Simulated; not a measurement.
TePb (rock salt, Fm-3m) at seven volumes, DFT-PBE with PAW potentials, scaled uniformly. One row is withheld.

| V (Å³/atom) | P (GPa) |
|---|---|
| 32.239 | 4.49 |
| 33.302 | 2.74 |
| 34.365 | ? |
| 35.427 | 0.00 |
| 36.490 | -1.06 |
| 37.553 | -1.97 |
| 38.616 | -2.73 |

### Question
Fit the shown pressures and predict the withheld one.

### Answer
P = (3/2)B₀(x^(7/2) − x^(5/2))[1 + (3/4)(B′ − 4)(x − 1)] with x = (V₀/V)^(2/3). Least squares on the six rows gives V₀ = 35.429 Å³/atom, B₀ = 38.5 GPa, B′ = 4.50. At V = 34.365, x = 1.0205 and P = 1.26 GPa. The run itself gave 1.26 GPa.

The cell was relaxed with PBE under the symmetry of its start. The volume moved by -18 % from the start of the relaxation. Scalar-relativistic: spin–orbit coupling is off unless named, which matters more the heavier the elements.

Potentials: the later of the program's two PAW sets.
